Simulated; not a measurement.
Eu:
```
Eu
1.0
    3.79408     0.00000     0.00000
   -1.89704     3.28577     0.00000
    0.00000     0.00000     6.09317
Eu
2
Direct
  0.66667   0.33333   0.25000
  0.33333   0.66667   0.75000
```
The run started spin-polarised and ended ferromagnetic.

Relaxed with PBEsol. Special points in fractions of this cell's reciprocal vectors: Γ (0.000, 0.000, 0.000); M (0.500, 0.000, 0.000); K (0.333, 0.333, 0.000); A (0.000, 0.000, 0.500); L (0.500, 0.000, 0.500); H (0.333, 0.333, 0.500).

### Question
List the band energies nearest the Fermi level at these points for plane-wave PAW PBEsol.

### Answer
In eV from the Fermi level; about four levels below and three above (degenerate sets whole), none deeper than 8.9 eV; points with the same levels are listed once.

```tsv
k	below	above
Γ ↑	-0.38 -0.38 -0.33 -0.32	0.99 1.82 1.82
M ↑	-0.35 -0.34 -0.33 -0.29	0.19 1.43 1.57
K ↑	-0.34 -0.34 -0.28 -0.21	1.15 1.15 2.38
A ↑	-0.35 -0.35 -0.35 -0.35 -0.32 -0.32	0.99 0.99 1.75 1.75 1.75 1.75
L ↑	-0.35 -0.35 -0.34 -0.34	0.17 0.17 1.59 1.59
H ↑	-0.34 -0.34 -0.02 -0.02	0.01 0.01 0.61 0.61
Γ ↓	-3.50 -0.87	2.04 2.90 2.90
M ↓	-0.53 -0.19	0.18 1.30 2.46
K ↓	–	0.24 0.68 0.68
A ↓	-2.09 -2.09	1.92 1.92 2.91 2.91 2.91 2.91
L ↓	-0.65 -0.65	1.17 1.17 2.48 2.48
H ↓	–	0.61 0.61 0.69 0.69
```

Space group P6_3/mmc. The workflow started from a Materials Project entry (that database holds measured and hypothetical structures alike); the Crystallography Open Database copy checked does not list it. It is not the phase usual at ambient conditions (space group No. 229). The PBEsol relaxation kept the symmetry of its start; its stability against distortions is not shown here. Spin order of the final state: ferromagnetic, chosen from 5 collinear starts compared on coarse meshes (ties went to the first, and starts can fall back to one state), not a proven ground state. The 4f shell is in the valence, and the state reached may lie above the lowest one. No Hubbard U is applied. Spin–orbit coupling is left out wherever it is not named.

Potentials: the earlier of the program's two PAW sets. The files were generated under PBE; for other functionals the program regenerates the frozen cores, and for LDA and PBEsol the local potential too.
